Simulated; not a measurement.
Two states of MnSe

```
CELL_PARAMETERS angstrom
5.46088 2.73044 2.73044
2.73044 5.46088 2.73044
2.73044 2.73044 5.46088
ATOMIC_POSITIONS crystal
Mn 0.00000 0.00000 0.00000
Mn 0.50000 0.50000 0.50000
Se 0.25000 0.25000 0.25000
Se 0.75000 0.75000 0.75000
```

Single point with r2SCAN. Cutoff 500 eV, PAW datasets, 6×6×6 Γ-centred k mesh, fermi-dirac filling (width 0.1 eV).

State A: Mn1 up, Mn2 down (collinear spin). State B: Mn1 up, Mn2 up (collinear spin).

Question: Compare the two self-consistent states.

Answer: State A is lower by 45.3 meV an atom at zero smearing; in free energy at this smearing B lies +43.3 meV an atom from A.

```tsv
state	free energy (meV/atom)	largest moment in a small sphere (μB)	net moment (μB/cell)	gap on mesh (eV)	pressure (GPa)	largest force (eV/Å)
A	0.0	4.40	0.00	1.56	-1.5	0.00
B	43.3	4.52	9.94	metal	0.1	0.00
```

Origin: a known structure type with other elements, at an estimated volume, so it need not be a known compound. Caveats: the k mesh is coarse if the cell is a metal.

Of two timed runs behind this (inputs of 4 atoms), the shorter needed 2.5 min of wall time and the longer 2.9 min, on one thread (processor not recorded). Launch command: `dft run input.yaml --threads 1 --pin off --max-ram 2560MiB --backend cpu --events-out ev --progress --plain --runs-dir out`. The program was a development build.
